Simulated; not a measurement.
Bi2Se3 in space group R-3m (No. 166; Bi on 6c, Se on 3a, Se on 6c) under volume change, the unnamed program at the r²SCAN+D4 level (PAW), shape and atoms relaxed at each volume.

```
V (Å³/atom)  E − E(relaxed) (meV/atom)  P (GPa)  gap on the k-mesh (eV)
-----------  -------------------------  -------  ----------------------
26.661                            29.9     4.26                    0.36
27.540                            11.8     2.42                    0.45
28.419                             2.6     1.01                    0.55
29.298                             0.0     0.00                    0.68
30.177                             1.9    -0.66                    0.81
31.056                             6.6    -1.00                    0.96
31.935                            12.4    -1.08                    1.06
```

Question: What does a third-order Birch–Murnaghan fit give for V₀, B₀ and B′?

Answer: V₀ = 29.32 Å³/atom, B₀ = 25.7 GPa, B′ = 13.3.

Question: How does the gap respond to pressure near equilibrium?

Answer: dE_g/d ln V ≈ 4.1 eV, so dE_g/dP = −(dE_g/d ln V)/B₀ ≈ -160 meV/GPa (for the gap sampled on this mesh, without spin–orbit coupling).

Symmetry was held in the r²SCAN+D4 relaxation. Scalar-relativistic: spin–orbit coupling is off. In Bi2Se3 it inverts the band edges at Γ and makes the crystal a topological insulator, so neither the gaps here nor their response to pressure should be carried over to the real material.

Potentials: the later of the program's two PAW sets.
